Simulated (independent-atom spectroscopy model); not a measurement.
## X-ray reflectivity of CoSi₂ / GaAs

Model calculation of the specular X-ray reflectivity by Parratt recursion with Névot-Croce roughness and Henke factors; no beam divergence or background; θ is the grazing angle of incidence, not 2θ. Photon energy 8047.8 eV; layers from the top.

```
layer  density (g/cm³)  thickness (nm)  roughness of its top (nm)
CoSi₂             4.73              46                       0.19
 GaAs             5.32       substrate                       0.79
```

```
θ (°)  log₁₀ R
 0.07    -0.02
 0.09    -0.02
 0.11    -0.03
 0.13    -0.03
 0.15    -0.04
 0.17    -0.05
 0.19    -0.06
 0.21    -0.07
 0.23    -0.08
 0.25    -0.10
 0.27    -0.13
 0.29    -0.21
 0.31    -0.44
 0.33    -0.76
 0.35    -0.93
 0.37    -1.16
 0.39    -1.30
 0.41    -1.39
 0.43    -1.56
 0.45    -1.68
 0.47    -1.72
 0.49    -1.83
 0.51    -1.96
 0.53    -2.03
 0.55    -2.06
 0.57    -2.15
 0.59    -2.27
 0.61    -2.32
 0.63    -2.34
 0.65    -2.41
 0.67    -2.52
 0.69    -2.58
 0.71    -2.59
 0.73    -2.63
 0.75    -2.73
 0.77    -2.80
 0.79    -2.81
 0.81    -2.83
 0.83    -2.90
 0.85    -2.98
 0.87    -3.02
 0.89    -3.02
 0.91    -3.06
 0.93    -3.14
 0.95    -3.19
 0.97    -3.21
 0.99    -3.22
 1.01    -3.27
 1.03    -3.34
 1.05    -3.37
```

The reflectivity stays below one half from 0.31° on. Away from its ends the grid shows no minima deeper than 0.02 in log₁₀ R, and log₁₀ R is -3.4 at 1.05°.
